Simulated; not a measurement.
The cell whose phonons are given is a generated cell of TiC: the first start was made by placing the elements on the sites of a structure type, and the end was not matched to a known phase here, so it may be hypothetical. Known forms of TiC include space group No. 225.

Phonons of a relaxed structure of TiC by density-functional perturbation theory (low response-accuracy setting, no LO–TO term) at Γ and zone-boundary points with q components 0 or ½ of the primitive reciprocal vectors. The numbers are results of PBEsol (plane waves to 420 eV, PAW, scalar-relativistic), not measurements. Γ-centred k-mesh 12×12×18, Fermi–Dirac smearing 0.05 eV. The values are rounded to 5 cm⁻¹; in metals and narrow-gap cells they move by 10 % and more with mesh and smearing.

```xyz
4
Lattice="3.9778 0.0000 0.0000 0.0000 3.9778 0.0000 0.0000 0.0000 2.5867" Properties=species:S:1:pos:R:3 pbc="T T T"
C      0.0000     1.9889     0.7695
C      1.9889     0.0000     1.8171
Ti     0.0000     0.0000     0.0000
Ti     1.9889     1.9889     0.0000
```

Space group P4/nmm (No. 129).

**Question.** Are there soft modes? Where, and how strong?

**Answer.** It is dynamically unstable: imaginary modes at Γ (80i cm⁻¹), X (½, 0, 0) (50i cm⁻¹), M (½, ½, 0) (125i cm⁻¹), Z (0, 0, ½) (40i cm⁻¹).

**Question.** Give the phonon wavenumbers.

**Answer.** 
```csv
q,wavenumbers (cm⁻¹; i marks imaginary)
Γ,"80i, 0 (×3), 350 (×2), 385, 405, 420 (×2), 525 (×2)"
"X (½, 0, 0)","50i (×2), 240 (×2), 245 (×2), 375 (×2), 510 (×2), 585 (×2)"
"M (½, ½, 0)","125i (×2), 140 (×2), 205 (×2), 460 (×2), 485 (×2), 650 (×2)"
"Z (0, 0, ½)","40i (×2), 185, 230, 320 (×2), 365, 525, 540 (×2), 620 (×2)"
```

**Question.** The atoms are displaced along the most unstable mode at M (½, ½, 0) (one member of a degenerate set) (largest move 0.15 Å) and cell and atoms are relaxed. What results?

**Answer.** The pattern moves C by 0.48, Ti by 1.00 (largest amplitude of each element, relative to the largest of all) and lowers the symmetry to P2₁2₁2 (No. 18) in a cell of 8 atoms. On relaxation it does not go back: it reaches P6₃/mmc (No. 194), NiAs type, 0.45 eV/atom below the parent; volume +2.5 %.

TiC is taken in the hexagonal space group P6₃/mmc (No. 194), the NiAs type structure, Pearson symbol hP4. Conventional cell: a = b = 3.0116 Å, c = 5.3418 Å, α = β = 90.00°, γ = 120.00°. C on 2d is coordinated by 6 Ti at 2.192 Å (trigonal prismatic). Ti on 2a has 6 C at 2.192 Å and 2 Ti at 2.671 Å and 6 Ti at 3.012 Å. (Neighbours: up to the widest gap in distance over summed covalent radii, below 1.35, at either atom.)

**Question.** The atoms are displaced along the most unstable mode at Γ (largest move 0.15 Å) and cell and atoms are relaxed. What results?

**Answer.** The pattern moves C by 0.00, Ti by 1.00 (largest amplitude of each element, relative to the largest of all) and lowers the symmetry to Pmmn (No. 59) in a cell of 4 atoms. On relaxation it does not go back: it reaches Fm-3m (No. 225), rock salt type, 0.92 eV/atom below the parent; volume -3.4 %.

Space group Fm-3m (No. 225); a = 4.2929 Å, b = 4.2929 Å, c = 4.2929 Å, α = 90.00°, β = 90.00°, γ = 90.00°

| atom | site | symmetry | x | y | z |
|---|---|---|---|---|---|
| C | 4b | m-3m | 0.5000 | 0.5000 | 0.5000 |
| Ti | 4a | m-3m | 0.0000 | 0.0000 | 0.0000 |
(The calculation used a cell of 2 atoms; values per cell refer to that cell.)

No spin polarisation in the result.
